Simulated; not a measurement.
Input file for the program:

Input:
```yaml
crystal:
  lattice:
    - [4.2482151051, 0.0, 0.0]
    - [-2.1241075525, 3.6790622017, 0.0]
    - [0.0, 0.0, 6.9935615126]
  atoms:
    - { symbol: La, position: [0.0, 0.0, 0.0] }
    - { symbol: Al, position: [0.3333333333, 0.6666666667, 0.637036649] }
    - { symbol: Al, position: [0.6666666667, 0.3333333333, 0.362963351] }
    - { symbol: Si, position: [0.3333333333, 0.6666666667, 0.2730281591] }
    - { symbol: Si, position: [0.6666666667, 0.3333333333, 0.7269718409] }
kpoints:
  mp_grid: { grid: [11, 11, 6] }
basis: { xc_grid: 2 }
hamiltonian:
  xc: pbe
  pseudopotentials: { kind: paw }
scf:
  occupations: { method: gaussian, width: 0.05 }
checkpoint: { read: metal.run }
output: { write_density: true, elf: true, volumetric_format: npy }
```

Output (shortened):

```
Pseudopotential: La, paw, valence charge 11
Pseudopotential: Al, paw, valence charge 3
Pseudopotential: Si, paw, valence charge 4
Functional definition: PBE
Crystal: 5 atoms, lattice volume = 109.306 Å³
Basis set: ecut = 420 eV, 2105 PW (Γ), exchange–correlation on 60×60×96 points (8 copies of the dense FFT grid, shifted against one another)
Bands: 23, of which v1, the nominal top of the filled ones, is band 13 counted from 1 (12 counted from 0)
Symmetry: 12 space group operations
Space group: P-3m1 (ITA 164), of the structure as read, at distance tolerance 4.8e-5 Å
k-points: 84 of 726
Stability of the state it starts from, as read at its close in the unpolarized treatment …
iter 1 solved again at ethr=5.90e-7 eV; its pass at ethr=3.10e-3 eV (dr2=1.48e-4 eV) is discarded
SCF iter   1: F=—  HF=-8598.802896 eV  |F-HF|=—  |Δ(HF+E_count)|=         —  Δρ=7.44e-7  dr2=6.50e-10  ethr=5.90e-7  ⟨swp⟩=3.0  Hψ=14663  notcnv=0
preconditioner: auto → Kerker (q_TF=auto, 2.134 Å⁻¹)
SCF iter   2: F=—  HF=-8598.802896 eV  |F-HF|=—  |Δ(HF+E_count)|=   1.77e-7  Δρ=3.62e-7  dr2=2.23e-10  ethr=2.60e-12  ⟨swp⟩=7.2  Hψ=8689  notcnv=0
SCF iter   3: F=-8598.802896 eV  HF=-8598.802896 eV  |F-HF|=5.64e-11  |Δ(HF+E_count)|=  1.64e-11  Δρ=2.46e-7  dr2=8.41e-11  ethr=1.00e-12  ⟨swp⟩=1.0  Hψ=4220  notcnv=0
SCF 1 converged in 3 iterations: F = -8598.802896 eV  dr2 = 8.41e-11
SCF converged after 3 iterations
Free energy (F): -8598.802896 eV
Harris-Foulkes:  -8598.802896 eV  (|F-HF|=5.64e-11)
Internal energy: -8598.800598 eV  (E = F + TS)
E sigma→0 (E₀):  -8598.801747 eV
Entropy (-TS):   -0.002299 eV (-0.460 meV/atom)
Fermi energy:    8.566208 eV
--- Per-component energies (eV) ---
  E_band       = -23.884880
  E_kinetic    = 317.257806
  E_local      = -481.013173  (includes V_loc(G=0)·N_el)
  E_nonlocal   = 168.292869
  E_hartree    = 173.133653
  E_xc         = -329.019917
  E_vxc        = -298.804972  (∫ρ·V_xc dr)
  E_paw        = -7376.748286  (= ΣΔE_a)
  E_vpaw       = -75.884873  (= ΣTr[D̂ρ^β])
  E_aug_tail   = 0.000009  (compensation charges beyond the density's cutoff)
  E_ewald      = -1070.703559
  E_smearing   = -0.002299  (= −TS)
  E_closure    = 0.000000  (closes the sum)
  Σ components = -8598.802896   (vs F -8598.802896, Δ=0.00e0)
  [band-id]    e_kinetic+e_local+e_nonlocal+2·e_hartree+e_vxc+e_vpaw+e_augmentation_tail = -23.885027   (vs E_band -23.884880, Δ=-1.47e-4)
--- Band table (eV; the first three rows and the last of 84) ---
  k-point 0: bands = ["-24.1974", "-8.1366", "-7.7755", "-7.7755", "-2.0414", "0.5449", "3.5764", "6.3897", "6.3897", "7.9200", "8.0416", "8.0416", "8.5316", "8.8504", "9.4004", "9.4004", "10.0131", "10.0131", "10.0910", "10.0910", "10.2901", "10.7092", "10.8740"]
  k-point 1: bands = ["-24.1974", "-8.1392", "-7.7755", "-7.7755", "-1.9603", "0.3187", "3.8992", "6.4537", "6.4537", "7.7028", "7.8121", "7.8121", "8.0701", "9.1881", "9.3619", "9.3619", "10.0214", "10.0214", "10.2888", "10.2912", "10.2912", "10.7092", "10.9782"]
  k-point 2: bands = ["-24.1974", "-8.1444", "-7.7755", "-7.7755", "-1.7591", "-0.1170", "4.6450", "6.6406", "6.6406", "6.7726", "7.3859", "7.3859", "8.1045", "9.2017", "9.2017", "9.2108", "10.2029", "10.2029", "10.3998", "10.4351", "10.4351", "10.7092", "11.3048"]
  k-point 83: bands = ["-24.1614", "-8.1380", "-8.0465", "-7.9885", "0.0645", "0.5007", "3.1174", "3.3156", "4.5245", "5.5090", "6.0435", "6.4886", "8.9348", "9.2995", "10.1437", "10.2155", "10.4286", "10.4534", "10.6078", "10.7392", "10.7659", "11.7093", "11.8544"]
```

Cost: around 8 core-seconds (rough) on shared cores.

The first step of the workflow began from a Materials Project structure, measured or hypothetical; the Crystallography Open Database copy checked does not list it. Whether it is the stable phase at ambient conditions was not checked. The PBE relaxation kept the symmetry of its start; of distortions, only those at the zone centre were tested. Scalar-relativistic: spin–orbit coupling is off unless named, which matters more the heavier the elements.

Potentials: the later of the program's two PAW sets.

The program is a plane-wave DFT code.
